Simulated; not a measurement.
HfCo:
```yaml
crystal:
  lattice:
    - [3.16687, 0.00000, 0.00000]
    - [0.00000, 3.16687, 0.00000]
    - [0.00000, 0.00000, 3.16687]
  atoms:
    - { symbol: Hf, position: [0.50000, 0.50000, 0.50000], spin: -0.1 }
    - { symbol: Co, position: [0.00000, 0.00000, 0.00000], spin: 1.0 }
```

Relaxed with DFT-PBE with PAW potentials. Indices refer to the conventional cell of Pm-3m, a = b = c = 3.1669 Å, α = β = γ = 90.00°.

Problem. Simulate the powder diffraction pattern (Cu Kα, λ = 1.54184 Å; lines above 1 %) up to 2θ = 90°.

Solution. Simulated powder pattern, Cu Kα, λ = 1.54184 Å (kinematic, ideal powder, no thermal factors, no anomalous dispersion; the 30 strongest lines at most, above 1 %, up to 2θ = 90°):

| 2θ (°) | d (Å) | I/Imax (%) | hkl |
|---|---|---|---|
| 28.18 | 3.167 | 29 | (100) |
| 40.27 | 2.239 | 100 | (110) |
| 49.88 | 1.828 | 9.0 | (111) |
| 58.27 | 1.583 | 17 | (200) |
| 65.96 | 1.416 | 12 | (210) |
| 73.21 | 1.293 | 34 | (211) |
| 87.03 | 1.120 | 11 | (220) |

The workflow started from an entry of the Crystallography Open Database (COD). Its standing as an ambient phase is unchecked. The PBE relaxation kept the symmetry of its start; its stability against distortions is not shown here. Spin order of the final state: ferromagnetic, chosen from 3 collinear starts compared on coarse meshes (ties went to the first, and starts can fall back to one state), not a proven ground state. Point labels and valley counts follow the cell and symmetry of the run, lower than the named group. Spin–orbit coupling is left out wherever it is not named.

Potentials: the later of the program's two PAW sets.
